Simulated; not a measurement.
Relaxed-ion elastic tensor of BeF$_{2}$ in space group P3_121 (No. 152; Be on 3a, F on 6c) in GPa (Voigt order), DFT-r²SCAN with PAW potentials; density 2.40 g/cm³, 10.84 Å³ per atom.

```
49.4   9.8   8.0  -8.7   0.0   0.0
 9.8  49.4   8.0   8.7   0.0   0.0
 8.0   8.0  66.7   0.0   0.0   0.0
-8.7   8.7   0.0  34.4   0.0   0.0
 0.0   0.0   0.0   0.0  34.4  -8.7
 0.0   0.0   0.0   0.0  -8.7  19.8
```

**Question.** Is the crystal mechanically stable?

**Answer.** Yes: the smallest eigenvalue of C is 15.8 GPa.

**Question.** Work out the Voigt, Reuss and Hill averages.

**Answer.** K_V = 24.1, K_R = 23.8, K_H = 23.9; G_V = 27.0, G_R = 23.1, G_H = 25.1 GPa.

**Question.** Give Young's modulus, Poisson's ratio, Pugh's ratio and the universal anisotropy index.

**Answer.** E = 9KG/(3K + G) = 55.7 GPa; ν = 0.11; K/G = 0.96 (brittle by the Pugh limit of 1.75); A_U = 5G_V/G_R + K_V/K_R − 6 = 0.87.

**Question.** Estimate the sound speeds and the Debye temperature.

**Answer.** v_l = √((K + 4G/3)/ρ) = 4890 m/s, v_t = √(G/ρ) = 3230 m/s, mean 3540 m/s; Θ = (h/k)(3n/4πV)^(1/3) v_m = 476 K.

**Question.** How much does each axis shrink under pressure?

**Answer.** Linear compressibilities β_i = Σ_j S_ij (j = 1 to 3): x 15, y 15, z 11 per TPa.

The workflow started from a Materials Project entry (that database holds measured and hypothetical structures alike); the Crystallography Open Database files this formula in space group No. 152, but the cells were not matched. Its standing as an ambient phase is unchecked. The r²SCAN relaxation kept the symmetry of its start; whether a distortion lowers the energy is not shown.

Potentials: the earlier of the program's two PAW sets. The files were generated under PBE; for other functionals the program regenerates the frozen cores, and for LDA and PBEsol the local potential too.
